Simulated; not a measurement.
Cu$_{2}$Te in space group P-3m1 (No. 164; Te on 1a, Cu on 2d) at seven volumes, PBE in a plane-wave PAW code, shape and atoms relaxed at each. One row is withheld.

```json
[
 {"V (Å³/atom)": "16.509", "P (GPa)": "8.86"},
 {"V (Å³/atom)": "17.053", "P (GPa)": "5.37"},
 {"V (Å³/atom)": "17.598", "P (GPa)": "2.56"},
 {"V (Å³/atom)": "18.142", "P (GPa)": "0.12"},
 {"V (Å³/atom)": "18.686", "P (GPa)": "-1.91"},
 {"V (Å³/atom)": "19.231", "P (GPa)": "-3.62"},
 {"V (Å³/atom)": "19.775", "P (GPa)": "?"}
]
```

Fit the shown pressures and predict the withheld one.

P = (3/2)B₀(x^(7/2) − x^(5/2))[1 + (3/4)(B′ − 4)(x − 1)] with x = (V₀/V)^(2/3). Least squares on the six rows gives V₀ = 18.171 Å³/atom, B₀ = 73.1 GPa, B′ = 4.83. At V = 19.775, x = 0.9452 and P = -5.04 GPa. The run itself gave -5.01 GPa.

A made-up cell: these elements were put on the sites of a structure type; neither database checked (COD, Materials Project) lists it. Whether it is the stable phase at ambient conditions was not checked. The cell keeps a stress of up to 0.2 GPa. The cell was relaxed with PBE under the symmetry of its start; whether a distortion lowers the energy is not shown. No spin polarisation was allowed. Scalar-relativistic: spin–orbit coupling is off unless named, which matters more the heavier the elements.

Potentials: the later of the program's two PAW sets.
